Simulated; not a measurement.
Question: Name crystals whose computed values (plane-wave PAW PBEsol) fall in these windows: Θ_D (K) 220 to 310; electron conductivity mass (mₑ) 0.026 to 0.037; highest Γ mode, no LO–TO term (cm⁻¹) 240 to 320.

Answer: 

```json
[
 {"crystal": "GaAs, P4_2/mnm (Ga on 4g, As on 4f)", "Θ_D (K)": "269", "electron conductivity mass (mₑ)": "0.032", "highest Γ mode, no LO–TO term (cm⁻¹)": "280"}
]
```
Others may fit too.

Typed or built starts, not in the databases checked: GaAs, P4_2/mnm (Ga on 4g, As on 4f). Not the usual ambient phase: GaAs, P4_2/mnm (Ga on 4g, As on 4f). The cell was relaxed under the symmetry of its start. Spin–orbit coupling is left out wherever it is not named.

Potentials: the earlier of the program's two PAW sets. The files were generated under PBE; for other functionals the program regenerates the frozen cores, and for LDA and PBEsol the local potential too.
